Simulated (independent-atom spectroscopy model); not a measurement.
Simulated without chemical shifts from Dirac-Slater cross sections, dipole angular factors and TPP-2M paths; analyser transmission is flat. The TPP-2M gap parameter is set to 0, which shortens the paths if the solid is an insulator. Listed are full shells bound by more than 14 eV, with kinetic energy above 150 eV and area above 1 % of the strongest (a doublet is listed only if both partners pass the cuts on binding and kinetic energy, and then whole if its stronger partner passes 1 %); Auger lines and the 2s levels of N, O and F are left out, and shallow levels are bands in real solids. Conditions: photon energy 1486.7 eV, 90° between source and analyser; density 6.255 g/cm³.

Task: Every element of the compound shows at least one peak. Which elements are present, and in what ratio?

| binding energy (eV) | relative intensity |
| --- | --- |
| 52.7 | 24.9 |
| 91.3 | 12.0 |
| 99.2 | 7.3 |
| 99.8 | 3.7 |
| 149.7 | 15.0 |
| 706.8 | 100.0 |
| 719.9 | 51.0 |
| 844.6 | 41.8 |

In this model the signal per atom, relative to the largest, is 1.00 for the peak at 706.8, 0.150 for the peak at 149.7.

Result: FeSi. Assignments: 52.7 Fe 3p, 91.3 Fe 3s, 99.2 Si 2p3/2, 99.8 Si 2p1/2, 149.7 Si 2s, 706.8 Fe 2p3/2, 719.9 Fe 2p1/2, 844.6 Fe 2s. Intensity over signal per atom gives Fe 100.0/1.00 ≈ 100, Si 15.0/0.150 ≈ 100, in the ratio 1 : 1.
